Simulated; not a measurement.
Given:

PtC:
```cif
data_C4Pt4
_chemical_formula_sum 'Pt4 C4'
_space_group_name_H-M_alt 'F-43m'
_space_group_IT_number 216
_space_group_name_Hall 'F -4 2 3'
_cell_length_a 4.66910
_cell_length_b 4.66910
_cell_length_c 4.66910
_cell_angle_alpha 90.000
_cell_angle_beta 90.000
_cell_angle_gamma 90.000
loop_
_atom_site_label
_atom_site_type_symbol
_atom_site_symmetry_multiplicity
_atom_site_Wyckoff_symbol
_atom_site_fract_x
_atom_site_fract_y
_atom_site_fract_z
_atom_site_occupancy
Pt1 Pt 4 a 0.00000 0.00000 0.00000 1
C1 C 4 d 0.75000 0.75000 0.75000 1
```
(The calculation used a cell of 2 atoms; values per cell refer to that cell.)

This is the PBEsol-relaxed structure.

Task: All from PBEsol (plane waves, PAW), unless another level is named. Predict the electronic character.

Result: metallic (no gap).

Task: Predict the density of states at the Fermi level.

Result: 0.42 states/eV per atom (mean over ±0.08 eV).

Task: Predict the formation energy from the elements (no fitted shifts).

Result: 878 meV/atom.

Task: What about the gap with spin–orbit coupling?

Result: none (metallic).

The start of the workflow was typed in or built on a structure type; neither database checked (COD, Materials Project) lists it. Whether it is the stable phase at ambient conditions was not checked. The cell was relaxed with PBEsol under the symmetry of its start; whether a distortion lowers the energy is not shown. No spin polarisation was allowed. Its formation energy is positive at this level, so the cell may be metastable or incomplete. The references are the lowest solids computed at this level, not always the standard phases. Spin–orbit coupling is left out wherever it is not named.

Potentials: the earlier of the program's two PAW sets. The files were generated under PBE; for other functionals the program regenerates the frozen cores, and for LDA and PBEsol the local potential too.
